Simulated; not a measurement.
**SiGe (P6_3mc) at 3 levels of theory**

One geometry, relaxed with PBE; plane waves with PAW potentials, scalar-relativistic. No spin polarisation. Gaps are the least over mesh and band path; pressure is positive in compression.

```cif
data_structure
_symmetry_space_group_name_H-M 'P 1'
_symmetry_Int_Tables_number 1
_cell_length_a 3.9506
_cell_length_b 3.9506
_cell_length_c 12.9733
_cell_angle_alpha 90.000
_cell_angle_beta 90.000
_cell_angle_gamma 120.000
_cell_volume 175.35
loop_
_atom_site_label
_atom_site_type_symbol
_atom_site_fract_x
_atom_site_fract_y
_atom_site_fract_z
_atom_site_occupancy
Si1 Si 0.66667 0.33333 0.84408 1
Si2 Si 0.33333 0.66667 0.34408 1
Si3 Si 0.00000 0.00000 0.59325 1
Si4 Si 0.00000 0.00000 0.09325 1
Ge1 Ge 0.66667 0.33333 0.65587 1
Ge2 Ge 0.33333 0.66667 0.15587 1
Ge3 Ge 0.00000 0.00000 0.40679 1
Ge4 Ge 0.00000 0.00000 0.90679 1
```

| level | cutoff (eV) | k mesh | gap (eV) | pressure (GPa) |
| --- | --- | --- | --- | --- |
| PBE | 420 | 12×12×4 | 0.56 | 0.0 |

What comes out on the same cell with r2SCAN, LDA?

```json
{"level": "r2SCAN", "cutoff (eV)": "500", "k mesh": "12×12×4", "gap (eV)": "0.77", "pressure (GPa)": "-2.3"}
{"level": "LDA", "cutoff (eV)": "420", "k mesh": "12×12×4", "gap (eV)": "0.45", "pressure (GPa)": "-4.1"}
```

The cell was found from a structure generator's guess, not taken from experiment.

Wall time of the runs with 8 atoms in the input, where recorded: PBE cell relaxation, 4.8 min; LDA single point, 11 min; PBE single point, 11 min; r2SCAN single point, 16 min. They ran on one thread of Arm Neoverse N1. Each time covers all that its run computed. The hosts were shared with other jobs. The program was a development build.
